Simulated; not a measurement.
Total density of states per atom from DFT-r²SCAN+D4 with PAW potentials, in 0.25 eV bins, energy from the Fermi level:

(E (eV), states/eV/atom): (-7.85, 0.74); (-7.60, 0.60); (-7.35, 0.34); (-7.10, 0.38); (-6.85, 0.21); (-6.60, 0.20); (-6.35, 0.22); (-6.10, 0.24); (-5.85, 0.46); (-5.60, 0.84); (-5.35, 0.77); (-5.10, 0.89); (-4.85, 0.93); (-4.60, 0.35); (-4.35, 0.33); (-4.10, 1.14); (-3.85, 1.30); (-3.60, 0.33); (-3.35, 0.33); (-3.10, 0.77); (-2.85, 1.11); (-2.60, 0.55); (-2.35, 0.15); (-2.10, 0.11); (-1.85, 0.02); (-1.60, 0.06); (-1.35, 0.13); (-1.10, 0.37); (-0.85, 0.62); (-0.60, 0.42); (-0.35, 0.40); (-0.10, 0.41); (0.15, 0.31); (0.40, 0.26); (0.65, 0.31); (0.90, 0.21); (1.15, 0.13); (1.40, 0.13); (1.65, 0.13); (1.90, 0.13); (2.15, 0.15); (2.40, 0.29); (2.65, 0.53); (2.90, 1.35); (3.15, 0.92); (3.40, 0.72); (3.65, 0.75); (3.90, 0.75); (4.15, 0.36); (4.40, 0.41); (4.65, 0.52)

Problem. Which of these materials gives this?
A) W2N3, prismatic M2X3-type layer
B) W2CTe2, M2XT2 MXene (fcc sites)-type layer
C) Zr2F2N, M2XT2 MXene (fcc sites)-type layer
D) Zr2NO2, M2XT2 MXene (fcc sites)-type layer

Solution. A, W2N3, prismatic M2X3-type layer

Space group P-6m2 (prismatic M2X3-type). The layer was typed in or built on a layer type; whether it exists free-standing was not checked. Symmetry was held in the r²SCAN+D4 relaxation; its stability against distortions is not shown here. The workflow began spin-polarised and lost its moments. Scalar-relativistic: spin–orbit coupling is off unless named, which matters more the heavier the elements.

Potentials: the later of the program's two PAW sets.
